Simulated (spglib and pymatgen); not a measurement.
**BaP₃ in C2/m**

```cif
data_Ba4P12
_chemical_formula_sum 'Ba4 P12'
_space_group_name_H-M_alt 'C2/m'
_space_group_IT_number 12
_space_group_name_Hall '-C 2y'
_cell_length_a 11.80005
_cell_length_b 7.73386
_cell_length_c 4.78766
_cell_angle_alpha 90.000
_cell_angle_beta 112.486
_cell_angle_gamma 90.000
loop_
_space_group_symop_operation_xyz
  'x, y, z'
  '-x, -y, -z'
  '-x, y, -z'
  'x, -y, z'
  'x+1/2, y+1/2, z'
  '-x+1/2, -y+1/2, -z'
  '-x+1/2, y+1/2, -z'
  'x+1/2, -y+1/2, z'
loop_
_atom_site_label
_atom_site_type_symbol
_atom_site_symmetry_multiplicity
_atom_site_Wyckoff_symbol
_atom_site_fract_x
_atom_site_fract_y
_atom_site_fract_z
_atom_site_occupancy
Ba1 Ba 4 i 0.17385 0.00000 0.31542 1
P1 P 4 i 0.40958 0.00000 0.02375 1
P2 P 8 j 0.41759 0.23077 0.29170 1
```

Task: Do the factor-group analysis of the Γ-point phonons.

Result: Point group 2/m, 8 atoms in the primitive cell, 24 modes. Γ = 7Ag + 5Bg + 5Au + 7Bu. Acoustic: Au + 2Bu. IR active: 4Au + 5Bu. Raman active: 7Ag + 5Bg. Silent: none. (Labels as in phonopy's character tables, standard setting.)

Coordinates from mp-7808 of the Materials Project (computed, not measured). (spglib and pymatgen; tolerance 0.01 Å.)
